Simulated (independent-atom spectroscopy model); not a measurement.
Model calculation of the refractive index n = 1 − δ + i β from Henke atomic scattering factors, independent atoms; the tables cover 30 eV to 30 keV.

The intended calculation: NdCo₄B₄, density 7.561 g/cm³, photon energy 22162.9 eV.

Problem. This was typed. What does the program do?

```yaml
formula: Nd4Co4B
density: 7.561   # g/cm3
photon_energy: 22162.9   # eV
```

Solution. It runs and returns δ = 2.737e-06, β = 8.309e-08. The atom counts were typed in reverse order, Nd₄Co₄B for NdCo₄B₄. The sound input gives δ = 2.852e-06 and β = 6.851e-08.
